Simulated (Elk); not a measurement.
# CsEu (P-6m2): Fourier components of the computed spin density

```
Cs Eu
1.0
     4.46442    0.00000    0.00000
    -2.23221    3.86630    0.00000
     0.00000    0.00000    8.00863
Cs Eu
1 1
Direct
  0.00000 0.00000 0.50000
  0.66667 0.33333 0.00000
```

Geometry: a structure from the Materials Project; nothing is relaxed.

Functional, mesh and filling: PBE, 9×9×5 k mesh, Fermi–Dirac smearing of 0.05 eV. Elk is version 11.2.3 with local patches, all-electron APW+lo. Site moments are integrated in spheres about the atoms. Seed fields start moments on Eu2↑. DFT+U: U = 3.5 eV, J = 0.5 eV on Eu f.

Site moments (μB): Cs1 0.02, Eu2 7.00. Cell moment 7.55 μB.

F_M is the Fourier component of the spin density over the cell (no orbital part, no thermal factor), F_c that of the electron density; indices refer to the reciprocal vectors of the cell shown.

```tsv
h k l	equivalent reflections	sin θ/λ (1/Å)	size of F_M (μB/cell)	size of F_c (e/cell)
0 0 0	1	0.000	7.548	118.00
0 0 -1	2	0.062	6.961	8.11
0 0 2	2	0.125	6.089	105.80
-1 1 0	6	0.129	6.058	53.03
1 0 -1	12	0.144	5.894	89.56
-1 1 2	12	0.180	5.379	49.70
0 0 -3	2	0.187	5.224	7.87
1 1 0	6	0.224	4.717	92.46
0 1 -3	12	0.228	4.672	79.77
1 -2 1	12	0.233	4.593	7.74
0 0 4	2	0.250	4.330	89.12
1 1 -2	12	0.256	4.260	88.27
2 -2 0	6	0.259	4.215	44.47
0 -2 -1	12	0.266	4.116	75.49
-1 1 -4	12	0.281	3.899	43.07
0 2 2	12	0.287	3.824	?
1 -2 -3	12	0.292	?	7.23
0 0 -5	2	0.312	3.469	7.00
-2 2 -3	12	0.319	3.404	70.06
1 1 -4	12	0.335	3.198	79.04
1 0 -5	12	0.338	3.158	68.30
-2 3 0	12	0.342	3.108	39.59
2 1 -1	24	0.348	3.039	67.40
-2 0 4	12	0.360	?	38.68
-1 3 -2	24	0.364	2.850	38.44
0 0 -6	2	0.375	2.719	75.01
```

**Question.** Give the missing entry: row "0 2 2", column "size of F_c (e/cell)".

**Answer.** 42.71.

**Question.** What belongs in the row "1 -2 -3", column "size of F_M (μB/cell)"?

**Answer.** 3.762.

**Question.** What belongs in the row "-2 0 4", column "size of F_M (μB/cell)"?

**Answer.** 2.906.

**Question.** One atom carries nearly all of the moment. What form factor |F_M|/|F_M(000)| does (0 0 2) give?

**Answer.** 0.81 at sin θ/λ = 0.125 1/Å.

Elk makes no search for lower states. Spin–orbit coupling is left out although heavy atoms are present. With open f shells a run can end in a state that isn't the lowest. None of this fixes the real material's magnetic order: only patterns that fit the cell were computed, at zero temperature, with a functional that can overstate moments.

Run time: the Elk run behind this (2 atoms in its input) needed 4.3 min (wall time) on 2 threads of Arm Neoverse N1. Launch command: `OMP_NUM_THREADS=2 elk`. The host was shared, so the time is rough.
